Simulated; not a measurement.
CaS (rock salt, Fm-3m) under volume change, plane-wave PAW HSE06, scaled uniformly.

| V (Å³/atom) | E − E(relaxed) (meV/atom) | P (GPa) | gap on the k-mesh (eV) |
|---|---|---|---|
| 21.051 | 41.2 | 6.88 | 3.15 |
| 21.745 | 17.3 | 4.22 | 3.25 |
| 22.438 | 4.1 | 1.95 | 3.34 |
| 23.132 | 0.0 | 0.00 | 3.41 |
| 23.826 | 3.7 | -1.67 | 3.48 |
| 24.520 | 14.2 | -3.11 | 3.54 |
| 25.214 | 30.4 | -4.34 | 3.59 |

What does a third-order Birch–Murnaghan fit give for V₀, B₀ and B′?

V₀ = 23.13 Å³/atom, B₀ = 60.1 GPa, B′ = 4.1.

How does the gap respond to pressure near equilibrium?

dE_g/d ln V ≈ 2.4 eV, so dE_g/dP = −(dE_g/d ln V)/B₀ ≈ -40 meV/GPa (for the gap sampled on this mesh).

The HSE06 relaxation kept the symmetry of its start.

Potentials: the later of the program's two PAW sets.
